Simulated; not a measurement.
A generated cell, not matched to a known phase here, of ZnFe: Cmme (No. 67), oS8; a = 3.1017 Å, b = 4.0276 Å, c = 8.1915 Å, α = β = γ = 90.00°; Fe 4g (0.000, 0.250, 0.618); Zn 4g (0.000, 0.250, 0.133). All values below come from r2SCAN (plane waves to 500 eV, PAW, scalar-relativistic). Element references, the lowest calculated here: Fe (Im-3m, ferromagnetic), Zn (P6₃/mmc).

Total energies (eV/atom, σ → 0; comparable only within this code, potentials and settings):

```tsv
phase	E (eV/atom)
ZnFe (Cmme)	-3905.779
Fe (Im-3m)	-4485.892
Zn (P6₃/mmc)	-3325.669
```

Q: What is the formation energy of this Cmme form of ZnFe from the elements?

A: E_f = -3905.779 − [1 × (-3325.669) + 1 × (-4485.892)] / 2 = 0.00 eV/atom (0.0 eV per formula unit).

A lower structure of this composition may exist.

Static energies, no anion corrections, no zero-point energy. Values are rounded to 0.01 eV/atom. Not shown to be the ambient phase of their composition (a lower form may be missing, and a cell relaxed within its start's symmetry can be a saddle point): ZnFe (Cmme). Spin state reached: ferromagnetic (net 1.36 μB/atom); other spin orders were not run from this start. r2SCAN tends to overstate moments in metals.
